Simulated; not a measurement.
Consider the following.

LaBiS2O:
```cif
data_Bi2La2O2S4
_chemical_formula_sum 'La2 Bi2 S4 O2'
_space_group_name_H-M_alt 'P 1'
_space_group_IT_number 1
_cell_length_a 4.03183
_cell_length_b 4.03183
_cell_length_c 14.02545
_cell_angle_alpha 90.000
_cell_angle_beta 90.000
_cell_angle_gamma 90.000
loop_
_space_group_symop_operation_xyz
  'x, y, z'
loop_
_atom_site_label
_atom_site_type_symbol
_atom_site_fract_x
_atom_site_fract_y
_atom_site_fract_z
_atom_site_occupancy
La1 La 0.50000 0.00000 0.58919 1
La2 La 0.00000 0.50000 0.41081 1
Bi1 Bi 0.00000 0.50000 0.86920 1
Bi2 Bi 0.50000 0.00000 0.13080 1
S1 S 0.50000 0.00000 0.89031 1
S2 S 0.00000 0.50000 0.10969 1
S3 S 0.00000 0.50000 0.69178 1
S4 S 0.50000 0.00000 0.30822 1
O1 O 0.00000 0.00000 0.50000 1
O2 O 0.50000 0.50000 0.50000 1
```

This is the r²SCAN+D4-relaxed structure.

Task: All from the unnamed program at the r²SCAN+D4 level (PAW), unless another level is named. Estimate the Born charges (a third of the trace).

Result: La +4.50, Bi +5.68, S -4.99 to -2.00, O -3.19 e.

Task: Give the electronic dielectric constant ε∞ (DFPT).

Result: 14.0 (xx = yy), 6.72 (zz).

Task: Give the Bader charges.

Result: La +2.08, Bi +1.33, S -1.09 to -0.99, O -1.33 e.

Space group P4/nmm. The workflow started from a Materials Project entry (that database holds measured and hypothetical structures alike); the Crystallography Open Database copy checked does not list it. Its standing as an ambient phase is unchecked. The cell was relaxed with r²SCAN+D4 under the symmetry of its start. At this level the phase is dynamically unstable (imaginary phonons). Spin–orbit coupling is left out wherever it is not named.

Potentials: the earlier of the program's two PAW sets. The files were generated under PBE; for other functionals the program regenerates the frozen cores, and for LDA and PBEsol the local potential too.
